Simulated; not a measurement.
In₂O₃ (corundum, R-3c) under volume change, PBEsol (plane waves, PAW), shape and atoms relaxed at each volume.

| V (Å³/atom) | E − E(relaxed) (meV/atom) | P (GPa) | gap on the k-mesh (eV) |
|---|---|---|---|
| 11.603 | 61.2 | 18.36 | 1.62 |
| 11.985 | 25.9 | 11.38 | 1.47 |
| 12.368 | 6.2 | 5.29 | 1.29 |
| 12.751 | 0.0 | 0.00 | 1.11 |
| 13.133 | 5.5 | -4.54 | 0.93 |
| 13.516 | 21.1 | -8.39 | 0.75 |
| 13.898 | 45.1 | -11.66 | 0.58 |

Problem. What does a third-order Birch–Murnaghan fit give for V₀, B₀ and B′?

Solution. V₀ = 12.75 Å³/atom, B₀ = 161 GPa, B′ = 4.0.

Problem. How does the gap respond to pressure near equilibrium?

Solution. dE_g/d ln V ≈ -5.9 eV, so dE_g/dP = −(dE_g/d ln V)/B₀ ≈ 36 meV/GPa (for the gap sampled on this mesh).

The workflow started from a Materials Project entry (that database holds measured and hypothetical structures alike); the Crystallography Open Database files this formula in space group No. 167, but the cells were not matched. It is not the phase usual at ambient conditions (space group No. 206). The cell was relaxed with PBEsol under the symmetry of its start; whether a distortion lowers the energy is not shown. Scalar-relativistic: spin–orbit coupling is off unless named, which matters more the heavier the elements.

Potentials: the earlier of the program's two PAW sets. The files were generated under PBE; for other functionals the program regenerates the frozen cores, and for LDA and PBEsol the local potential too.
